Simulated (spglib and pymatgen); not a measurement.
Simulated powder pattern, Cu Kα, λ = 1.54184 Å (kinematic, ideal powder, no thermal factors, no anomalous dispersion; the 14 strongest lines at most, above 1 %, up to 2θ = 90°):

```json
[
 {"2θ (°)": "21.64", "I/Imax (%)": "21"},
 {"2θ (°)": "27.70", "I/Imax (%)": "47"},
 {"2θ (°)": "31.05", "I/Imax (%)": "100"},
 {"2θ (°)": "32.49", "I/Imax (%)": "80"},
 {"2θ (°)": "39.59", "I/Imax (%)": "16"},
 {"2θ (°)": "43.01", "I/Imax (%)": "83"},
 {"2θ (°)": "44.86", "I/Imax (%)": "34"},
 {"2θ (°)": "48.00", "I/Imax (%)": "41"},
 {"2θ (°)": "51.15", "I/Imax (%)": "15"},
 {"2θ (°)": "53.50", "I/Imax (%)": "12"},
 {"2θ (°)": "56.47", "I/Imax (%)": "32"},
 {"2θ (°)": "68.05", "I/Imax (%)": "17"},
 {"2θ (°)": "81.43", "I/Imax (%)": "13"},
 {"2θ (°)": "85.26", "I/Imax (%)": "18"}
]
```

### Question
Which structure gives this pattern?
(A) SiRu, Pm-3m (No. 221), a = b = c = 2.9161 Å, α = β = γ = 90.00°
(B) Te2Ru, Pnnm (No. 58), a = 5.3309 Å, b = 6.4375 Å, c = 4.0414 Å, α = β = γ = 90.00°
(C) MgTe, F-43m (No. 216), a = b = c = 6.4640 Å, α = β = γ = 90.00°
(D) SnTe, Fm-3m (No. 225), a = b = c = 6.3716 Å, α = β = γ = 90.00°

### Answer
B, Te2Ru, Pnnm (No. 58), a = 5.3309 Å, b = 6.4375 Å, c = 4.0414 Å, α = β = γ = 90.00°

Other candidates: SiRu, DFT-relaxed, Materials Project mp-381; MgTe, DFT-relaxed, Materials Project mp-13033; SnTe, DFT-relaxed, Materials Project mp-1883.

The structure is the DFT-relaxed one (GGA, GGA+U or r2SCAN) of Materials Project entry mp-267. Analysis: spglib and pymatgen, 0.01 Å.
